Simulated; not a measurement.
ZrN (rock salt, Fm-3m), a = b = c = 4.586 Å, α = β = γ = 90.00°; the cell used has 2 atoms.

Relaxed with r²SCAN.

Question: Which orbitals make up the states near the Fermi level at the r²SCAN level (PAW)?

Answer: Within 0.5 eV of the Fermi level: Zr 4d 79 %, N 2p 17 %. Projections are on Löwdin-orthogonalised atomic valence shells; empty p or d shells of many metals are not among them.

Question: Tabulate the density of states.

Answer: States/eV per cell of 2 atoms, in 0.25 eV bins, energy from the Fermi level.

```
E (eV)  total  Zr 4d  N 2p  Zr 5s
------  -----  -----  ----  -----
-7.85    0.18   0.06  0.09   0.02
-7.60    0.33   0.11  0.17   0.03
-7.35    0.53   0.17  0.28   0.05
-7.10    0.93   0.28  0.52   0.09
-6.85    1.08   0.31  0.62   0.10
-6.60    1.18   0.31  0.71   0.11
-6.35    1.06   0.26  0.66   0.10
-6.10    1.14   0.33  0.72   0.06
-5.85    2.27   0.74  1.43   0.04
-5.60    2.59   0.80  1.68   0.03
-5.35    2.98   0.84  1.99   0.02
-5.10    3.56   0.95  2.42   0.01
-4.85    1.80   0.54  1.19   0.00
-4.60    1.35   0.39  0.91   0.00
-4.35    1.09   0.28  0.76   0.00
-4.10    0.88   0.20  0.65   0.00
-3.85    0.66   0.11  0.53   0.00
-3.60    0.25   0.03  0.20   0.00
-3.35    0.11   0.02  0.09   0.00
-3.10    0.06   0.03  0.03   0.00
-2.85    0.08   0.06  0.02   0.00
-2.60    0.12   0.08  0.03   0.00
-2.35    0.16   0.12  0.04   0.00
-2.10    0.20   0.15  0.05   0.00
-1.85    0.25   0.18  0.06   0.00
-1.60    0.29   0.22  0.07   0.00
-1.35    0.34   0.25  0.07   0.00
-1.10    0.38   0.29  0.08   0.00
-0.85    0.43   0.34  0.09   0.00
-0.60    0.50   0.39  0.09   0.00
-0.35    0.58   0.46  0.10   0.00
-0.10    0.64   0.50  0.11   0.01
0.15     0.67   0.53  0.12   0.01
0.40     0.71   0.56  0.12   0.01
0.65     0.76   0.60  0.13   0.01
0.90     0.82   0.65  0.13   0.01
1.15     0.79   0.63  0.11   0.01
1.40     0.85   0.69  0.12   0.01
1.65     0.92   0.75  0.13   0.01
1.90     0.98   0.82  0.12   0.01
2.15     1.12   0.93  0.14   0.01
2.40     1.31   1.09  0.17   0.01
2.65     1.50   1.25  0.18   0.02
2.90     1.89   1.58  0.23   0.02
3.15     2.57   2.15  0.32   0.03
3.40     2.00   1.68  0.21   0.03
3.65     1.80   1.52  0.17   0.04
3.90     1.67   1.39  0.15   0.05
4.15     1.84   1.52  0.16   0.06
4.40     1.82   1.50  0.13   0.07
4.65     1.27   0.86  0.13   0.08
```

Symmetry was held in the r²SCAN relaxation; of distortions, only those at the zone centre were tested. No spin polarisation was allowed. With an odd number of electrons in the cell and no spin polarisation, the count alone makes it a metal. Scalar-relativistic: spin–orbit coupling is off unless named, which matters more the heavier the elements.

Potentials: the later of the program's two PAW sets.
